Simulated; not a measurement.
A slice through ZnGeP2 (chalcopyrite). The slice is one period of a (001) plane (indices of the conventional cell) through atoms, with edges u (5.50 Å) and v (5.50 Å, at 90° to u); positions are given as fractions (u, v).

All values below come from PBE (plane waves to 420 eV, PAW, scalar-relativistic). k mesh 9×9×9. These are valence fields of a PAW run, semicore shells included where kept as valence: close to a nucleus they are smooth pseudo fields. Relaxed ZnGeP2 has the space group of a phase filed in the COD or a table of measured cells, and wasn't matched to it further. ZnGeP2 was relaxed with its symmetry unable to fall.

```
|8877554433221111000000000011112222445577|
|6655443322222211110000000011112222334455|
|4444333322222211111111111111222222333344|
|3322222222222222221111111122222222222233|
|2222222222222222222222222222222222222222|
|1111112222222233333333333333222222222211|
|1111111122223333334444443333332222111111|
|0000001111223333445566554433332222111100|
|0000001111223344557788775544332211110000|
|0000001111223344668899886644332211110000|
|0000001111223344557788775544332211110000|
|0000111122223333445566554433332211110000|
|1111111122223333334444443333332222111111|
|1111222222222233333333333333222222221111|
|2222222222222222222222222222222222222222|
|3333222222222222111111112222222222222222|
|4444333322222211111111111111222222333344|
|6655443322221111000000001111222222334455|
|8877554422221111000000000011112233445577|
|9988664433221111000000000011112233446688|
```
Scale: ten equal steps from -1.69 (start of '0') to 1.75 (end of '9'), in the order '0123456789'. Values: log₁₀ of the valence density in e/Å³. The map has 20 points along u (two characters each, u = 0 at the left) and 20 along v (v = 0 in the bottom row). The scale is logarithmic, as a density can span decades between atoms and voids.

**Question.** Locate the atoms in the plane. Which elements are they, and does the map tell which is which?

**Answer.** Atoms sit at (0.00, 0.00) and (0.50, 0.50). In chalcopyrite a (001) plane of cations holds both metals, so one is Zn and the other Ge. Their peaks look alike on this coarse scale, so the map doesn't tell which is which.
